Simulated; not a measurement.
A run. Input:

Input:
```yaml
crystal:
  lattice:
    - [3.7325286808, 0.0, 0.0]
    - [0.0, 3.7325286808, 0.0]
    - [0.0, 0.0, 10.1910957613]
  atoms:
    - { symbol: Hf, position: [0.0, 0.5, 0.7914902218] }
    - { symbol: Hf, position: [0.5, 0.0, 0.2085097782] }
    - { symbol: Ge, position: [0.0, 0.0, 0.0] }
    - { symbol: Ge, position: [0.5, 0.5, 0.0] }
    - { symbol: Te, position: [0.5, 0.0, 0.6603326704] }
    - { symbol: Te, position: [0.0, 0.5, 0.3396673296] }
kpoints:
  mp_grid: { grid: [11, 11, 4] }
hamiltonian:
  xc: r2scan
  pseudopotentials: { kind: paw }
scf:
  occupations: { method: gaussian, width: 0.05 }
relax:
  f_tol: 0.01
  max_steps: 60
  cell: { stress_tol: 0.008 }
output: { eigenvalues: true }
```

Output (shortened):

```
Pseudopotential: Hf, paw, valence charge 26
Pseudopotential: Ge, paw, valence charge 14
Pseudopotential: Te, paw, valence charge 16
Functional definition: r2SCAN
Crystal: 6 atoms, lattice volume = 141.980 Å³
Basis set: ecut = 500 eV, 3621 PW (Γ), exchange–correlation on 120×120×300 points (64 copies of the dense FFT grid, shifted against one another)
Bands: 68, of which v1, the nominal top of the filled ones, is band 56 counted from 1 (55 counted from 0)
Symmetry: 16 space group operations
Space group: P4/nmm (ITA 129), of the structure as read, at distance tolerance 5.2e-5 Å
k-points: 63 of 484
SCF 1 converged in 8 iterations: F = -54066.151253 eV  dr2 = 6.86e-8
relax step   1: F+E_penalty+E_count = -54066.15125284 eV  Δ(F+E_penalty+E_count) = +0.000e0 eV  max|allowed force component| = 9.780e-3 eV/Å  Δτ_max = 0.0000 Å  P = -0.033 GPa  Ω = 141.980 Å³  (8 SCF iters, dr2 threshold 1.00e-7 eV, accepted)
Crystal: 6 atoms, lattice volume = 141.947 Å³
SCF 2 converged in 7 iterations: F = -54066.151240 eV  dr2 = 3.85e-10
relax step   2: F+E_penalty+E_count = -54066.15124018 eV  Δ(F+E_penalty+E_count) = +1.266e-5 eV  max|allowed force component| = 2.225e-2 eV/Å  Δτ_max = 0.0031 Å  P = +0.057 GPa  Ω = 141.947 Å³  energy of the carried Pulay correction = +6.702e-6 eV  (7 SCF …
Crystal: 6 atoms, lattice volume = 141.970 Å³
SCF 3 converged in 10 iterations: F = -54066.151273 eV  dr2 = 1.46e-13
relax step   3: F+E_penalty+E_count = -54066.15127283 eV  Δ(F+E_penalty+E_count) = -1.999e-5 eV  max|allowed force component| = 9.020e-4 eV/Å  Δτ_max = 0.0012 Å  P = +0.003 GPa  Ω = 141.970 Å³  energy of the carried Pulay correction = +2.363e-6 eV  (10 SCF iters, accepted)
Crystal: 6 atoms, lattice volume = 142.036 Å³
SCF 4 converged in 10 iterations: F = -54066.151262 eV  dr2 = 1.99e-13
relax step   4: F+E_penalty+E_count = -54066.15126244 eV  Δ(F+E_penalty+E_count) = +1.039e-5 eV  max|allowed force component| = 2.668e-3 eV/Å  Δτ_max = 0.0020 Å  P = +0.010 GPa  Ω = 142.036 Å³  energy of the carried Pulay correction = -9.036e-6 eV  (10 SCF iters, accepted)
Crystal: 6 atoms, lattice volume = 142.046 Å³
SCF 5 converged in 6 iterations: F = -54066.151262 eV  dr2 = 1.89e-10
relax step   5: F+E_penalty+E_count = -54066.15126234 eV  Δ(F+E_penalty+E_count) = +1.076e-7 eV  max|allowed force component| = 7.136e-4 eV/Å  Δτ_max = 0.0005 Å  P = -0.004 GPa  Ω = 142.046 Å³  energy of the carried Pulay correction = -1.070e-5 eV  (6 SCF …
Crystal: 6 atoms, lattice volume = 142.046 Å³
SCF 6 converged in 6 iterations: F = -54066.151271 eV  dr2 = 8.57e-13
relax step   6: F+E_penalty+E_count = -54066.15127135 eV  Δ(F+E_penalty+E_count) = -9.010e-6 eV  max|allowed force component| = 7.102e-4 eV/Å  Δτ_max = 0.0000 Å  P = -0.004 GPa  Ω = 142.046 Å³  stress off target by 4.75e-3 GPa  SCF on the basis re-selected at …
SCF converged after 6 iterations
Stability not checked: this state was not tested for a lower state beside it, because too few of the mixer's solves of this state at the end of the SCF gave a …
Free energy (F): -54066.151271 eV
Harris-Foulkes:  -54066.151271 eV  (|F-HF|=1.46e-11)
Internal energy: -54066.150694 eV  (E = F + TS)
E sigma→0 (E₀):  -54066.150983 eV
Entropy (-TS):   -0.000577 eV (-0.096 meV/atom)
Fermi energy:    13.473820 eV
--- Per-component energies (eV) ---
  E_band       = -889.653594
  E_kinetic    = 1430.765333
  E_local      = -21798.848524  (includes V_loc(G=0)·N_el)
  E_nonlocal   = -2278.844710
  E_hartree    = 10619.464811
  E_xc         = -936.767655
  E_vxc        = -947.382500  (∫ρ·V_xc dr)
  E_paw        = -27342.267076  (= ΣΔE_a)
  E_vpaw       = 1415.885378  (= ΣTr[D̂ρ^β])
  E_aug_tail   = -0.000040  (compensation charges beyond the density's cutoff)
  E_vtau       = 49.841873  (kinetic-family band-sum trace: ∫τ·v_τ [+ j·A + Jᵃ·Aᵃ] dr)
  E_ewald      = -13758.694055
  E_core_change = -0.958777  (= ΣΔE_core)
  E_smearing   = -0.000577  (= −TS)
  E_closure    = 0.000000  (closes the sum)
  Σ components = -54066.151271   (vs F -54066.151271, Δ=0.00e0)
--- Forces (eV/Å), atoms counted from 1 ---
  atom   1  Hf     0.00000000     0.00000000    -0.00056626
  atom   2  Hf     0.00000000     0.00000000     0.00056626
  atom   3  Ge     0.00000000     0.00000000     0.00000000
  atom   4  Ge     0.00000000     0.00000000     0.00000000
  atom   5  Te     0.00000000     0.00000000     0.00071015
  atom   6  Te     0.00000000     0.00000000    -0.00071015
  max |Σ_I F_I| component: 1.02e-17 eV/Å
--- Stress (GPa, compression-positive) ---
       -0.004746       0.000000       0.000000
        0.000000      -0.004746       0.000000
        0.000000       0.000000      -0.003771
  P = ⅓ Tr σ = -0.0044 GPa (-0.044 kbar)
--- Band table (eV; the first three rows and the last of 63) ---
  k-point 0: bands = ["-50.9487", "-50.9486", "-24.1050", "-24.1046", "-24.0951", "-24.0948", "-24.0685", "-24.0685", "-24.0673", "-24.0673", "-24.0571", "-24.0571", "-19.0125", "-19.0047", "-18.8940", "-18.8940", "-18.8937", "-18.8937", "-11.6938", …
  k-point 1: bands = ["-50.9487", "-50.9486", "-24.1050", "-24.1046", "-24.0951", "-24.0948", "-24.0685", "-24.0685", "-24.0673", "-24.0673", "-24.0571", "-24.0571", "-19.0124", "-19.0048", "-18.8940", "-18.8940", "-18.8937", "-18.8937", "-11.6938", …
  k-point 2: bands = ["-50.9487", "-50.9486", "-24.1050", "-24.1046", "-24.0951", "-24.0947", "-24.0685", "-24.0685", "-24.0673", "-24.0673", "-24.0571", "-24.0571", "-19.0124", "-19.0048", "-18.8940", "-18.8940", "-18.8937", "-18.8937", "-11.6938", …
  k-point 62: bands = ["-50.9443", "-50.9443", "-24.1127", "-24.1127", "-24.0770", "-24.0770", "-24.0724", "-24.0722", "-24.0707", "-24.0706", "-24.0499", "-24.0499", "-18.9841", "-18.9840", "-18.9722", "-18.9719", "-18.9692", "-18.9690", "-11.5628", …
--- Relaxed structure (5 steps of the walk, 4 accepted, 1 SCFs on fresh bases) ---
  F+E_penalty+E_count = -54066.15127135 eV   max|allowed force component| = 7.102e-4 eV/Å   (the final SCF, on the basis selected at the relaxed cell)
  cell:  # Å, volume = 142.0460 Å³
    - [3.7317441883128546, 0.0, 0.0]
    - [0.0, 3.7317441883128546, 0.0]
    - [0.0, 0.0, 10.200120789791637]
  atoms:
    - { symbol: Hf, position: [0.0, 0.49999999999999994, 0.7917216440330743] }
    - { symbol: Hf, position: [0.49999999999999994, 0.0, 0.2082783559669259] }
    - { symbol: Ge, position: [0.0, 0.0, 0.0] }
    - { symbol: Ge, position: [0.49999999999999994, 0.49999999999999994, 0.0] }
    - { symbol: Te, position: [0.49999999999999994, 0.0, 0.6605473750714086] }
    - { symbol: Te, position: [0.0, 0.49999999999999994, 0.3394526249285913] }
```

Cost: very roughly 7 core-minutes on shared cores.

The first step of the workflow began from a Materials Project structure, measured or hypothetical; the Crystallography Open Database files this formula in space group No. 129, but the cells were not matched. Its standing as an ambient phase is unchecked. The r²SCAN relaxation kept the symmetry of its start; whether a distortion lowers the energy is not shown. No spin polarisation was allowed. A crystal of weakly bound layers computed without a dispersion correction: the cell and the soft elastic constants depend strongly on that. Spin–orbit coupling is left out wherever it is not named.

Potentials: the later of the program's two PAW sets.

The program is a plane-wave DFT code.
